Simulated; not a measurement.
Si:
```xyz
4
Lattice="3.8519 0.0000 0.0000 -1.9260 3.3359 0.0000 0.0000 0.0000 6.3647" Properties=species:S:1:pos:R:3 pbc="T T T"
Si     0.0000     2.2239     0.4005
Si     1.9260     1.1120     5.9643
Si     1.9260     1.1120     3.5828
Si     0.0000     2.2239     2.7819
```

Relaxed with PBE. Special points in fractions of this cell's reciprocal vectors: Γ (0.000, 0.000, 0.000); M (0.500, 0.000, 0.000); K (0.333, 0.333, 0.000); A (0.000, 0.000, 0.500); L (0.500, 0.000, 0.500); H (0.333, 0.333, 0.500).

Problem. List the band energies nearest the valence-band maximum at these points for PBE in a plane-wave PAW code.

Solution. In eV from the valence-band maximum; about four levels below and three above (degenerate sets whole), none deeper than 8.9 eV; points with the same levels are listed once.

```
k                        below                          above
-  ---------------------------  -----------------------------
Γ  -1.49 -1.49 -0.33 0.00 0.00                 0.99 2.01 2.01
M      -4.58 -3.00 -2.92 -1.42                 0.45 2.32 3.02
K      -5.08 -3.51 -3.51 -3.27                 0.90 5.30 5.30
A      -0.91 -0.91 -0.91 -0.91  1.76 1.76 2.98 2.98 2.98 2.98
L      -2.41 -2.41 -2.38 -2.38            0.92 0.92 1.70 1.70
H      -4.39 -4.39 -1.96 -1.96            1.56 1.56 3.64 3.64
```

Space group P6_3/mmc. The first step of the workflow began from a Materials Project structure, measured or hypothetical; the Crystallography Open Database copy checked does not list it. It is not the phase usual at ambient conditions (space group No. 227). The PBE relaxation kept the symmetry of its start; its stability against distortions is not shown here.

Potentials: the later of the program's two PAW sets.
